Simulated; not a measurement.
## Collinear states of MnZn

Method: DFT r2SCAN, scalar-relativistic, plane waves, PAW.

```
Mn Zn
1.0
     2.64149    0.00000    0.00000
    -1.32075    2.28760    0.00000
     0.00000    0.00000    4.40095
Mn Zn
1 1
Direct
  0.66667 0.33333 0.50000
  0.33333 0.66667 0.00000
```

| Property | Result |
| --- | --- |
| plane-wave cutoff | 500 eV |
| Γ-centred k-mesh | 18×18×10 |
| occupation rule | Gaussian smearing, 0.1 eV |
| list of starting moments (μB, in atom order) | 4 0 |
| check for lower electronic states after the SCF | off |

All runs keep this geometry, which isn't relaxed for the lowest state (largest force there 0.000 eV/Å, pressure 9.4 GPa) and needn't be a stable compound; relaxing each order would shift the differences by some 60 meV/atom, going by the pressures and a bulk modulus of about 150 GPa. r2SCAN tends to overstate moments in metals, so a weak moment here may be absent in the real material. Site moments are spin moments in atom-centred spheres that scale with the neighbour distance. The states are those that the runs reached from these starts; a lower one can exist. No antiferromagnetic start is among these.

Task: Starts tried: no spin; ferromagnetic. Which state comes out lowest, and what are the moments?

Result: The lowest state is ferromagnetic, reached from the start “ferromagnetic”, with site moments (μB) Mn +3.55, Zn -0.05.

```
        start ends energy above lowest (meV/atom) site moments (μB) gap on mesh (eV) P (GPa)
      no spin non-magnetic                             451      none over 0.05             metal    -17.1
ferromagnetic ferromagnetic                            0.00  Mn +3.55, Zn -0.05             metal      9.4
```

Cost: 2 runs of about 2.5 core-minutes in all, on Arm Neoverse V1 (shared hosts).